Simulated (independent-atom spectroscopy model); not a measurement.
Model calculation of the angle-resolved photoelectron peak ratio of a uniform film on a substrate, with effective attenuation lengths from TPP-2M inelastic mean free paths (nominal band gaps) corrected for elastic scattering by the single-scattering albedo, Dirac-Hartree-Slater cross sections, magic-angle geometry in the dipole approximation. Angles are from the surface normal. Film Bi₂Se₃ (6.04 g/cm³) on SiO₂ (2.2 g/cm³), photon energy 5414.7 eV, peaks Bi 3d5/2 (film) and Si 1s (substrate).

Attenuation lengths: 4.51 nm for the film peak in the film, 5.53 nm for the substrate peak in the film and 8.08 nm in the substrate.

Task: The model is R = R∞·[1 − exp(−d/(L_f cos θ))]/exp(−d/(L_s cos θ)), with L_f and L_s the lengths of the film and substrate peaks in the film, and R∞ = 1.862 the ratio of the two bulk signals. How thick is the film?

| emission angle (°) | film/substrate ratio |
| --- | --- |
| 0 | 0.245 |
| 10 | 0.249 |
| 20 | 0.262 |
| 30 | 0.285 |
| 40 | 0.324 |
| 45 | 0.353 |
| 50 | 0.390 |
| 55 | 0.441 |

Result: d = 0.57 nm. At normal emission 1 − exp(−d/L_f) = 0.119 and exp(−d/L_s) = 0.902, which gives R ≈ 0.245.
